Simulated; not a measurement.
hypothetical CeO₂ (CdI2 type)

```
CeO2
1.0
    3.60166     0.00000     0.00000
   -1.80083     3.11913     0.00000
    0.00000     0.00000     4.52302
Ce O
1 2
Direct
  0.00000   0.00000   0.00000
  0.33333   0.66667   0.20033
  0.66667   0.33333   0.79967
```

Two coordinates are scanned: the volume, and the ratio of the stretch along z (the conventional c axis) to the stretch across it. Atoms keep their fractional coordinates.

Calculation: PBE-D3(BJ) (plane waves to 420 eV, PAW, scalar-relativistic). k mesh 11×11×7 (Γ-centred), Fermi-Dirac smearing 0.05 eV. Energies are smeared free energies. As the atoms are clamped, bonds stretch with the cell, which overstates energies and stresses. CeO2 is run without spin polarisation. CeO2 was placed on the CdI2 prototype; in this space group it isn't among the measured cells at hand, so it is a hypothetical phase, unless it forms under other conditions; the measured ambient cells at hand have space group No. 225. CeO2 was relaxed with its symmetry unable to fall. The PAW data are the program's earlier set. The f-shell state is unchecked: a lower one may exist.

Changes of ΔE (kJ/mol of atoms) from the point V/V₀ = 1.000, (c/a)/(c/a)₀ = 1.000 when one coordinate moves alone (two changes are said to add if the coupling is within 5 % of the smaller one, nearly so within 20 %):

```
point                               change
----------------------------------  ------
V/V₀ = 1.000, (c/a)/(c/a)₀ = 0.920   3.064
V/V₀ = 1.000, (c/a)/(c/a)₀ = 0.947   1.332
V/V₀ = 1.000, (c/a)/(c/a)₀ = 0.973   0.326
V/V₀ = 0.920, (c/a)/(c/a)₀ = 1.000   5.099
V/V₀ = 0.947, (c/a)/(c/a)₀ = 1.000   2.155
V/V₀ = 0.973, (c/a)/(c/a)₀ = 1.000   0.512
V/V₀ = 1.027, (c/a)/(c/a)₀ = 1.000   0.465
V/V₀ = 1.053, (c/a)/(c/a)₀ = 1.000   1.778
V/V₀ = 1.080, (c/a)/(c/a)₀ = 1.000   3.823
V/V₀ = 1.000, (c/a)/(c/a)₀ = 1.027   0.313
V/V₀ = 1.000, (c/a)/(c/a)₀ = 1.053   1.230
V/V₀ = 1.000, (c/a)/(c/a)₀ = 1.080   2.708
```

Question: What is the change at V/V₀ = 1.080, (c/a)/(c/a)₀ = 0.947, where both move, and how far is it from the sum?

Answer: The sum of the single changes is 3.823 + (1.332) = 5.155; the calculation gives 8.046, so the coupling contributes 2.891 (over 20 % of the smaller single change, not additive).

Question: What is the change at V/V₀ = 1.027, (c/a)/(c/a)₀ = 0.920, where both move, and how far is it from the sum?

Answer: The sum of the single changes is 0.465 + (3.064) = 3.529; the calculation gives 5.103, so the coupling contributes 1.574 (over 20 % of the smaller single change, not additive).

(A scan under strain: stresses follow from slopes of the energy per volume, elastic moduli from its curvatures.)
